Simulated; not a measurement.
**Question.** InAgO$_{2}$ in space group R-3m (No. 166; In on 3b, Ag on 3a, O on 6c) is relaxed with PBE (plane waves, PAW). What lattice parameters of the conventional cell result?

**Answer.** a = 3.338 Å, c = 19.082 Å.

**Question.** Give the free coordinates with the occupied sites.

**Answer.** In one choice of origin and axes:

```json
[
 {"atom": "In", "site": "3b", "symmetry": "-3m", "x": "0.0000", "y": "0.0000", "z": "0.5000"},
 {"atom": "Ag", "site": "3a", "symmetry": "-3m", "x": "0.0000", "y": "0.0000", "z": "0.0000"},
 {"atom": "O", "site": "6c", "symmetry": "3m", "x": "0.0000", "y": "0.0000", "z": "0.1100"}
]
```

**Question.** Is it a metal or does it have a gap at this level?

**Answer.** A gap of 0.22 eV, indirect.

The first step of the workflow began from a Materials Project structure, measured or hypothetical; the Crystallography Open Database files this formula in space group No. 166, but the cells were not matched. Whether it is the stable phase at ambient conditions was not checked. The cell was relaxed with PBE under the symmetry of its start; whether a distortion lowers the energy is not shown. No spin polarisation was allowed. Scalar-relativistic: spin–orbit coupling is off unless named, which matters more the heavier the elements.

Potentials: the later of the program's two PAW sets.
